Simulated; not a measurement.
MnPt₃ (Cu3Au type, Pm-3m) at seven volumes, PBE (plane waves, PAW), scaled uniformly. One row is withheld.

```tsv
V (Å³/atom)	P (GPa)
13.787	25.94
14.241	?
14.696	7.05
15.150	0.00
15.605	-5.87
16.060	-10.75
16.514	-14.74
```

Task: Fit the shown pressures and predict the withheld one.

Result: P = (3/2)B₀(x^(7/2) − x^(5/2))[1 + (3/4)(B′ − 4)(x − 1)] with x = (V₀/V)^(2/3). Least squares on the six rows gives V₀ = 15.149 Å³/atom, B₀ = 215 GPa, B′ = 5.28. At V = 14.241, x = 1.0421 and P = 15.65 GPa. The run itself gave 15.60 GPa.

The workflow started from an entry of the Crystallography Open Database (COD). Whether it is the stable phase at ambient conditions was not checked. The PBE relaxation kept the symmetry of its start; its stability against distortions is not shown here. Magnetic state: ferromagnetic, chosen from 4 collinear starts compared on coarse meshes (ties went to the first, and starts can fall back to one state), not a proven ground state. Scalar-relativistic: spin–orbit coupling is off unless named, which matters more the heavier the elements.

Potentials: the later of the program's two PAW sets.
